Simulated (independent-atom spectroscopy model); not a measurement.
Angle-resolved photoemission from 0.61 nm AlN on MgO

Model calculation of the angle-resolved photoelectron peak ratio of a uniform film on a substrate, with effective attenuation lengths from TPP-2M inelastic mean free paths (nominal band gaps) corrected for elastic scattering by the single-scattering albedo, Dirac-Hartree-Slater cross sections, magic-angle geometry in the dipole approximation. Angles are from the surface normal. Film AlN (3.18 g/cm³) on MgO (3.58 g/cm³), photon energy 1486.7 eV, peaks N 1s (film) and Mg 1s (substrate).

Attenuation lengths: 2.27 nm for the film peak in the film, 0.550 nm for the substrate peak in the film and 0.545 nm in the substrate.

The ratio is R = R∞·[1 − exp(−d/(L_f cos θ))]/exp(−d/(L_s cos θ)), with L_f and L_s the first two lengths and R∞ = 0.5713 the ratio of the bulk signals, which holds the third.

```tsv
emission angle (°)	film/substrate ratio
0	0.408
10	0.421
20	0.463
30	0.548
40	0.719
45	0.867
50	1.10
55	1.48
```
